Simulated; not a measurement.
Bi$_{2}$Te$_{3}$:
```yaml
crystal:
  lattice:
    - [2.20035, 1.27037, 10.53274]
    - [-2.20035, 1.27037, 10.53274]
    - [0.00000, -2.54074, 10.53274]
  atoms:
    - { symbol: Bi, position: [0.39800, 0.39800, 0.39800] }
    - { symbol: Bi, position: [0.60200, 0.60200, 0.60200] }
    - { symbol: Te, position: [0.00000, 0.00000, 0.00000] }
    - { symbol: Te, position: [0.21456, 0.21456, 0.21456] }
    - { symbol: Te, position: [0.78544, 0.78544, 0.78544] }
```

Relaxed with r²SCAN+D4. Special points in fractions of this cell's reciprocal vectors: Γ (0.000, 0.000, 0.000); T (0.500, 0.500, 0.500); H2 (0.824, 0.176, 0.500); H0 (0.500, -0.176, 0.176); L (0.500, 0.000, 0.000); S0 (0.338, -0.338, 0.000); S2 (0.662, 0.000, 0.338); F (0.500, 0.000, 0.500).

### Question
List the band energies nearest the Fermi level at these points for r²SCAN+D4 with spin–orbit coupling in a plane-wave PAW code.

### Answer
In eV from the Fermi level; about four levels below and three above (degenerate sets whole), none deeper than 8.9 eV; points with the same levels are listed once.

```json
[
 {"k": "Γ", "below": "-0.53 -0.53 -0.16 -0.16", "above": "0.10 0.10 1.06 1.06"},
 {"k": "T", "below": "-0.67 -0.67 -0.12 -0.12", "above": "0.14 0.14 0.86 0.86"},
 {"k": "H2", "below": "-0.93 -0.93 -0.68 -0.68", "above": "1.22 1.22 2.04 2.04"},
 {"k": "L", "below": "-0.96 -0.96 -0.42 -0.42", "above": "0.68 0.68 1.91 1.91"},
 {"k": "S0", "below": "-1.07 -1.07 -0.65 -0.65", "above": "1.24 1.24 2.17 2.17"},
 {"k": "F", "below": "-1.19 -1.19 -0.85 -0.85", "above": "1.05 1.05 1.82 1.82"}
]
```

Space group R-3m. The r²SCAN+D4 relaxation kept the symmetry of its start.

Potentials: the later of the program's two PAW sets.
